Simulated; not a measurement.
Ni2Si (Co2Si type, space group Pnma)

Space group Pnma (No. 62); a = 4.9156 Å, b = 3.6982 Å, c = 7.0080 Å, α = β = γ = 90.00°

```csv
atom,site,symmetry,x,y,z
Ni,4c,.m.,0.0422,0.2500,0.7075
Ni,4c,.m.,0.1715,0.2500,0.0603
Si,4c,.m.,0.2083,0.2500,0.3866
```

E(V) scan at fixed shape, V₀ the volume above. The atoms relax within the cell's symmetry.

These are PBEsol (plane waves to 420 eV, PAW, scalar-relativistic) values and carry that method's errors. k mesh 8×10×6 (Γ-centred), Fermi-Dirac smearing 0.05 eV. The energy includes the smearing's −TS. With the shape held, the modulus is that of even scaling; a crystal free to change shape is softer. Ni2Si is run without spin polarisation. Ni2Si was relaxed with its symmetry unable to fall. Relaxed Ni2Si has the space group of a phase filed in the COD or a table of measured cells, and wasn't matched to it further. ΔE is measured from the relaxed starting cell. The last digit holds for this mesh only.

```json
[
 {"V (Å³/atom)": "8.918", "ΔE (meV/atom)": "260.5"},
 {"V (Å³/atom)": "9.201", "ΔE (meV/atom)": "170.6"},
 {"V (Å³/atom)": "9.484", "ΔE (meV/atom)": "103.2"},
 {"V (Å³/atom)": "9.767", "ΔE (meV/atom)": "54.9"},
 {"V (Å³/atom)": "10.050", "ΔE (meV/atom)": "23.1"},
 {"V (Å³/atom)": "10.333", "ΔE (meV/atom)": "5.5"},
 {"V (Å³/atom)": "10.617", "ΔE (meV/atom)": "0.0"},
 {"V (Å³/atom)": "10.900", "ΔE (meV/atom)": "5.0"},
 {"V (Å³/atom)": "11.183", "ΔE (meV/atom)": "18.9"},
 {"V (Å³/atom)": "11.466", "ΔE (meV/atom)": "40.5"},
 {"V (Å³/atom)": "11.749", "ΔE (meV/atom)": "68.7"},
 {"V (Å³/atom)": "12.032", "ΔE (meV/atom)": "102.5"},
 {"V (Å³/atom)": "12.315", "ΔE (meV/atom)": "141.1"}
]
```

Task: What is the fitted pressure derivative B₀′?

Result: 4.7.

Task: What bulk modulus at fixed cell shape B₀ follows from a third-order Birch-Murnaghan fit?

Result: 221 GPa. Check by three points about V = 10.617 Å³/atom, step 0.566: d²E/dV² ≈ (23 − 2·0 + 19) meV / 0.566² = 0.131 eV/Å⁶, and V·d²E/dV² × 160.2 = 223 GPa.

(A scan under strain: stresses follow from slopes of the energy per volume, elastic moduli from its curvatures.)
